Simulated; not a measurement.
A generated cell, not matched to a known phase here, of CdAg: C2/m (No. 12), mS8; a = 10.255 Å, b = 3.168 Å, c = 4.990 Å, α = γ = 90.00°, β = 105.86°; Ag 4i (0.370, 0.000, 0.141); Cd 4i (0.120, 0.000, 0.349). Method: PBE (plane waves to 420 eV, PAW, scalar-relativistic). Element references, the lowest calculated here: Ag (Fm-3m), Cd (P6₃/mmc).

Total energies (eV/atom, σ → 0; comparable only within this code, potentials and settings):

```json
[
 {"phase": "CdAg (C2/m)", "E (eV/atom)": "-7922.558"},
 {"phase": "Ag (Fm-3m)", "E (eV/atom)": "-7590.550"},
 {"phase": "Cd (P6₃/mmc)", "E (eV/atom)": "-8254.454"}
]
```

Question: What is the formation energy of this C2/m form of CdAg from the elements?

Answer: E_f = -7922.558 − [1 × (-8254.454) + 1 × (-7590.550)] / 2 = -0.06 eV/atom (-0.1 eV per formula unit).

A lower structure of this composition may exist.

Static energies, no anion corrections, no zero-point energy. Values are rounded to 0.01 eV/atom. Not shown to be the ambient phase of their composition (a lower form may be missing, and a cell relaxed within its start's symmetry can be a saddle point): CdAg (C2/m). The compounds carry no spin polarisation.
